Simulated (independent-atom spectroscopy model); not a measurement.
Angle-resolved photoemission from 0.65 nm NbN on GaAs

Model calculation of the angle-resolved photoelectron peak ratio of a uniform film on a substrate, with effective attenuation lengths from TPP-2M inelastic mean free paths (nominal band gaps) corrected for elastic scattering by the single-scattering albedo, Dirac-Hartree-Slater cross sections, magic-angle geometry in the dipole approximation. Angles are from the surface normal. Film NbN (7.52 g/cm³) on GaAs (5.32 g/cm³), photon energy 1486.7 eV, peaks Nb 3p3/2 (film) and Ga 2p3/2 (substrate).

Attenuation lengths: 1.53 nm for the film peak in the film, 0.642 nm for the substrate peak in the film and 0.826 nm in the substrate.

The ratio is R = R∞·[1 − exp(−d/(L_f cos θ))]/exp(−d/(L_s cos θ)), with L_f and L_s the first two lengths and R∞ = 0.9294 the ratio of the bulk signals, which holds the third.

```tsv
emission angle (°)	film/substrate ratio
0	0.884
10	0.909
20	0.991
30	1.16
40	1.48
45	1.75
50	2.17
55	2.84
```
